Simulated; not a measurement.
Problem. CoF2 (rutile, P4_2/mnm) is relaxed with plane-wave PAW PBE. What lattice parameters of the conventional cell result?

Solution. a = 4.735 Å, c = 3.214 Å.

These are the values of the symmetrised cell.

Problem. Give the free coordinates with the occupied sites.

Solution. In one choice of origin and axes:

```tsv
atom	site	symmetry	x	y	z
Co	2a	m.mm	0.0000	0.0000	0.0000
F	4g	m.2m	0.1968	0.1968	0.5000
```

Problem. Is it a metal or does it have a gap at this level?

Solution. A gap of 0.56 eV, indirect.

The workflow started from an entry of the Crystallography Open Database (COD). Its standing as an ambient phase is unchecked. The cell was relaxed with PBE under the symmetry of its start, as lowered by the spin order; its stability against distortions is not shown here. The final state is antiferromagnetic, chosen from 5 collinear starts compared on coarse meshes (ties went to the first, and starts can fall back to one state), not a proven ground state. No Hubbard U is applied.

Potentials: the later of the program's two PAW sets.
